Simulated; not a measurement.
In DFT-PBE with PAW potentials, CdI2 in the hexagonal phase (P6_3mc; Cd on 2b, I on 2a, I on 2b) relaxes to a = 4.330 Å, c = 15.617 Å. Cd has 6 nearest neighbours from 3.03 Å (octahedral); I on 2a has 3 nearest neighbours from 3.03 Å (trigonal pyramidal); I on 2b has 3 nearest neighbours from 3.03 Å (trigonal pyramidal). Its formation energy from the elements is -0.59 eV/atom, with no fitted shifts.

The Kohn–Sham gap is 2.40 eV (indirect). The valence maximum lies on the Γ–M line, 23 % of the way from Γ and the conduction minimum at M (3 equivalent valleys). Electrons at the band edge weigh 0.36, 0.69, 1.5 mₑ (principal values). The hole mass is 0.33, 3.6, 8.0 mₑ (principal values).

The workflow started from a Materials Project entry (that database holds measured and hypothetical structures alike); the Crystallography Open Database files this formula in space group No. 186, but the cells were not matched. Whether it is the stable phase at ambient conditions was not checked. The cell was relaxed with PBE under the symmetry of its start; whether a distortion lowers the energy is not shown. A crystal of weakly bound layers computed without a dispersion correction: the cell and the soft elastic constants depend strongly on that. The references are the lowest solids computed at this level, not always the standard phases. Spin–orbit coupling is left out wherever it is not named.

Potentials: the later of the program's two PAW sets.
